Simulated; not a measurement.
NbIr3 (Cu3Au type, Pm-3m) is relaxed with DFT-PBEsol with PAW potentials. What lattice parameters of the conventional cell result?

a = 3.881 Å.

The workflow started from an entry of the Crystallography Open Database (COD). Whether it is the stable phase at ambient conditions was not checked. The PBEsol relaxation kept the symmetry of its start; its stability against distortions is not shown here. The run is not spin-polarised. Spin–orbit coupling is left out wherever it is not named.

Potentials: the later of the program's two PAW sets.
